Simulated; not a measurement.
A run. Input:

Input:
```yaml
crystal:
  lattice:
    - [3.1121067655, 0.0, 0.0]
    - [-1.5560533827, 2.6951635182, 0.0]
    - [0.0, 0.0, 7.5944129553]
  atoms:
    - { symbol: Li, position: [0.0, 0.0, 0.0] }
    - { symbol: Li, position: [0.0, 0.0, 0.5] }
    - { symbol: Li, position: [0.3333333333, 0.6666666667, 0.25] }
    - { symbol: Li, position: [0.6666666667, 0.3333333333, 0.75] }
    - { symbol: O, position: [0.3333333333, 0.6666666667, 0.6493891255] }
    - { symbol: O, position: [0.6666666667, 0.3333333333, 0.3506108745] }
    - { symbol: O, position: [0.6666666667, 0.3333333333, 0.1493891255] }
    - { symbol: O, position: [0.3333333333, 0.6666666667, 0.8506108745] }
kpoints:
  mp_grid: { grid: [10, 10, 4] }
hamiltonian:
  xc: r2scan
  pseudopotentials: { kind: paw }
scf:
  occupations: { method: gaussian, width: 0.01 }
relax:
  f_tol: 0.01
  max_steps: 60
  cell: { stress_tol: 0.03 }
output: { eigenvalues: true }
```

Output (shortened):

```
Pseudopotential: Li, paw, valence charge 3
Pseudopotential: O, paw, valence charge 6
Functional definition: r2SCAN
Crystal: 8 atoms, lattice volume = 63.699 Å³
Basis set: ecut = 500 eV, 1599 PW (Γ), exchange–correlation on 96×96×240 points (64 copies of the dense FFT grid, shifted against one another)
Bands: 26, of which v1, the nominal top of the filled ones, is band 18 counted from 1 (17 counted from 0)
Symmetry: 24 space group operations
Space group: P63/mmc (ITA 194), of the structure as read, at distance tolerance 4.0e-5 Å
k-points: 42 of 400
SCF iter   1: F=—  HF=-3096.483673 eV  |F-HF|=—  |Δ(HF+E_count)|=         —  Δρ=1.24e-2  dr2=3.27e-2  dr2_τ=2.70e-1  ethr=1.77e-3  ⟨swp⟩=6.1  Hψ=4910  notcnv=0
preconditioner: auto → Resta (q_TF=auto, 2.481 Å⁻¹)
SCF iter   2: F=—  HF=-3096.688084 eV  |F-HF|=—  |Δ(HF+E_count)|=   2.04e-1  Δρ=6.93e-3  dr2=1.08e-2  dr2_τ=6.74e-4  ethr=9.07e-5  ⟨swp⟩=3.0  Hψ=2321  notcnv=0  defer=136
SCF iter   3: F=—  HF=-3096.687896 eV  |F-HF|=—  |Δ(HF+E_count)|=   1.88e-4  Δρ=5.17e-4  dr2=6.20e-5  dr2_τ=2.45e-5  ethr=3.01e-5  ⟨swp⟩=3.0  Hψ=1744  notcnv=0  defer=136
SCF iter   4: F=—  HF=-3096.688058 eV  |F-HF|=—  |Δ(HF+E_count)|=   1.63e-4  Δρ=1.22e-4  dr2=5.02e-6  dr2_τ=1.24e-6  ethr=1.72e-7  ⟨swp⟩=2.0  Hψ=1733  notcnv=0  defer=136
SCF iter   5: F=—  HF=-3096.688061 eV  |F-HF|=—  |Δ(HF+E_count)|=   2.66e-6  Δρ=5.09e-5  dr2=7.88e-7  dr2_τ=1.55e-7  ethr=1.40e-8  ⟨swp⟩=2.2  Hψ=1498  notcnv=0  defer=136
SCF iter   6: F=-3096.688061 eV  HF=-3096.688061 eV  |F-HF|=8.68e-9  |Δ(HF+E_count)|=   4.30e-7  Δρ=5.22e-6  dr2=1.30e-8  dr2_τ=2.47e-9  ethr=2.78e-10  ⟨swp⟩=6.3  Hψ=4787  notcnv=0
SCF 1 converged in 6 iterations: F = -3096.688061 eV  dr2 = 1.30e-8
relax step   1: F+E_penalty+E_count = -3096.68806147 eV  Δ(F+E_penalty+E_count) = +0.000e0 eV  max|allowed force component| = 8.944e-5 eV/Å  Δτ_max = 0.0000 Å  P = -0.006 GPa  Ω = 63.699 Å³  (6 SCF iters, dr2 threshold 1.00e-7 eV, accepted)
Crystal: 8 atoms, lattice volume = 63.699 Å³
iter 1 solved again at ethr=5.01e-8 eV; its pass at ethr=3.10e-3 eV (dr2=1.81e-5 eV) is discarded
SCF iter   1: F=—  HF=-3096.688062 eV  |F-HF|=—  |Δ(HF+E_count)|=         —  Δρ=5.21e-6  dr2=1.28e-8  dr2_τ=2.41e-9  ethr=5.01e-8  ⟨swp⟩=3.0  Hψ=7547  notcnv=0
preconditioner: auto → Resta (q_TF=auto, 2.481 Å⁻¹)
SCF iter   2: F=—  HF=-3096.688061 eV  |F-HF|=—  |Δ(HF+E_count)|=   2.63e-7  Δρ=3.13e-6  dr2=4.62e-9  dr2_τ=3.96e-10  ethr=3.56e-11  ⟨swp⟩=2.4  Hψ=1621  notcnv=0
SCF iter   3: F=—  HF=-3096.688061 eV  |F-HF|=—  |Δ(HF+E_count)|=   4.52e-9  Δρ=4.08e-7  dr2=9.33e-11  dr2_τ=1.67e-11  ethr=1.28e-11  ⟨swp⟩=2.4  Hψ=1637  notcnv=0
SCF iter   4: F=-3096.688061 eV  HF=-3096.688061 eV  |F-HF|=1.36e-12  |Δ(HF+E_count)|=  6.37e-11  Δρ=8.59e-8  dr2=4.65e-12  dr2_τ=2.88e-13  ethr=1.00e-12  ⟨swp⟩=5.0  Hψ=3722  notcnv=0
SCF 2 converged in 4 iterations: F = -3096.688061 eV  dr2 = 4.65e-12
relax step   2: F+E_penalty+E_count = -3096.68806147 eV  Δ(F+E_penalty+E_count) = -2.168e-9 eV  max|allowed force component| = 1.192e-4 eV/Å  Δτ_max = 0.0000 Å  P = -0.006 GPa  Ω = 63.699 Å³  stress off target by 2.45e-2 GPa  SCF on the basis re-selected at …
basis re-selected at this cell: Δ(F+E_penalty+E_count) = -2.168e-9 eV, ΔP = +0.000 GPa vs the last step
the relaxation is at rest under the 24 symmetry operations that the run kept from its start: a minimum is not shown …
SCF converged after 4 iterations
Stability not checked: this state was not tested for a lower state beside it, because too few of the mixer's solves of this state at the end of the SCF gave a …
Free energy (F): -3096.688061 eV
Harris-Foulkes:  -3096.688061 eV  (|F-HF|=1.36e-12)
Internal energy: -3096.688061 eV  (E = F + TS)
E sigma→0 (E₀):  -3096.688061 eV
Fermi energy:    5.697820 eV
--- Per-component energies (eV) ---
  E_band       = -423.872738
  E_kinetic    = 794.566918
  E_local      = -1811.329850  (includes V_loc(G=0)·N_el)
  E_nonlocal   = 58.773823
  E_hartree    = 599.248999
  E_xc         = -337.552276
  E_vxc        = -487.045649  (∫ρ·V_xc dr)
  E_paw        = -725.662061  (= ΣΔE_a)
  E_vpaw       = -209.361013  (= ΣTr[D̂ρ^β])
  E_aug_tail   = 0.003714  (compensation charges beyond the density's cutoff)
  E_vtau       = 32.021284  (kinetic-family band-sum trace: ∫τ·v_τ [+ j·A + Jᵃ·Aᵃ] dr)
  E_ewald      = -1674.609565
  E_core_change = -0.127764  (= ΣΔE_core)
  E_smearing   =  0.000000  (= −TS)
  E_closure    =  0.000000  (closes the sum)
  Σ components = -3096.688061   (vs F -3096.688061, Δ=0.00e0)
  [band-id]    e_kinetic+e_local+e_nonlocal+2·e_hartree+e_vxc+e_vpaw+e_augmentation_tail+e_vtau = -423.872773   (vs E_band -423.872738, Δ=-3.50e-5)
--- Forces (eV/Å), atoms counted from 1 ---
  atom   1  Li     0.00000000     0.00000000     0.00000000
  atom   2  Li     0.00000000     0.00000000     0.00000000
  atom   3  Li     0.00000000     0.00000000     0.00000000
  atom   4  Li     0.00000000     0.00000000     0.00000000
  atom   5  O      0.00000000     0.00000000    -0.00011924
  atom   6  O      0.00000000     0.00000000     0.00011924
  atom   7  O      0.00000000     0.00000000    -0.00011924
  atom   8  O      0.00000000     0.00000000     0.00011924
  max |Σ_I F_I| component: 1.10e-17 eV/Å
--- Stress (GPa, compression-positive) ---
       -0.020905       0.000000       0.000000
        0.000000      -0.020905       0.000000
        0.000000       0.000000       0.024466
  P = ⅓ Tr σ = -0.0058 GPa (-0.058 kbar)
--- Band table (eV; the first three rows and the last of 42) ---
  k-point 0: bands = ["-40.9731", "-40.9649", "-40.5628", "-40.5557", "-17.5835", "-17.3836", "-12.2327", "-11.4580", "-2.3679", "-0.4583", "0.6223", "0.6223", "0.7970", "0.7970", "4.0029", "4.0029", "4.2759", "4.2759", "7.1142", "9.5437", "11.3556", …
  k-point 1: bands = ["-40.9719", "-40.9661", "-40.5618", "-40.5567", "-17.5562", "-17.4151", "-12.1250", "-11.5784", "-2.1144", "-0.7769", "0.6464", "0.6464", "0.7698", "0.7698", "4.0442", "4.0442", "4.2371", "4.2371", "7.4941", "9.1789", "11.5016", …
  k-point 2: bands = ["-40.9690", "-40.9690", "-40.5592", "-40.5592", "-17.4877", "-17.4877", "-11.8580", "-11.8580", "-1.4763", "-1.4763", "0.7065", "0.7065", "0.7065", "0.7065", "4.1419", "4.1419", "4.1419", "4.1419", "8.3497", "8.3497", "11.8518", …
  k-point 41: bands = ["-40.9503", "-40.9503", "-40.5363", "-40.5363", "-17.3187", "-17.3187", "-11.4185", "-11.4185", "-1.3846", "-1.3846", "-1.2077", "-1.2077", "-0.3610", "-0.3610", "2.6344", "2.6344", "3.0462", "3.0462", "8.4161", "8.4161", "15.1950", …
--- Relaxed structure (1 steps of the walk, 1 accepted, 1 SCFs on fresh bases) ---
  F+E_penalty+E_count = -3096.68806147 eV   max|allowed force component| = 1.192e-4 eV/Å   (the final SCF, on the basis selected at the relaxed cell)
  cell:  # Å, volume = 63.6992 Å³
    - [3.112106765492829, -2.8867507549410023e-11, 0.0]
    - [-1.5560533827214145, 2.695163518220644, 0.0]
    - [0.0, 0.0, 7.5944129553]
  atoms:
    - { symbol: Li, position: [0.0, 0.0, 0.0] }
    - { symbol: Li, position: [0.0, 0.0, 0.5] }
    - { symbol: Li, position: [0.3333333333333333, 0.6666666666666666, 0.25] }
    - { symbol: Li, position: [0.6666666666666667, 0.3333333333333333, 0.75] }
    - { symbol: O, position: [0.3333333333333333, 0.6666666666666666, 0.6493891255] }
    - { symbol: O, position: [0.6666666666666667, 0.3333333333333333, 0.3506108745] }
    - { symbol: O, position: [0.6666666666666667, 0.3333333333333333, 0.14938912550000003] }
    - { symbol: O, position: [0.3333333333333333, 0.6666666666666666, 0.8506108745] }
```

Cost: very roughly 17 core-seconds on shared cores.

Space group P6_3/mmc. The first step of the workflow began from a Materials Project structure, measured or hypothetical; the Crystallography Open Database files this formula in space group No. 194, but the cells were not matched. Its standing as an ambient phase is unchecked. The cell was relaxed with r²SCAN under the symmetry of its start; its stability against distortions is not shown here.

Potentials: the later of the program's two PAW sets.

The program is a plane-wave DFT code.
